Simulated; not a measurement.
CeO$_{2}$ (fluorite, Fm-3m) at seven volumes, r²SCAN (plane waves, PAW), scaled uniformly. One row is withheld.

```
V (Å³/atom)  P (GPa)
-----------  -------
12.194             ?
12.596         13.51
12.998          6.21
13.400          0.00
13.802         -5.27
14.204         -9.76
14.606        -13.57
```

Q: Fit the shown pressures and predict the withheld one.

A: Third-order Birch–Murnaghan: P = (3/2)B₀(x^(7/2) − x^(5/2))[1 + (3/4)(B′ − 4)(x − 1)] with x = (V₀/V)^(2/3). Least squares on the six rows gives V₀ = 13.400 Å³/atom, B₀ = 190.4 GPa, B′ = 4.41. At V = 12.194, x = 1.0649 and P = 22.12 GPa. The run itself gave 22.10 GPa.

Symmetry was held in the r²SCAN relaxation. No spin polarisation was allowed. The 4f shell is in the valence. No Hubbard U is applied. Scalar-relativistic: spin–orbit coupling is off unless named, which matters more the heavier the elements.

Potentials: the earlier of the program's two PAW sets. The files were generated under PBE; for other functionals the program regenerates the frozen cores, and for LDA and PBEsol the local potential too.
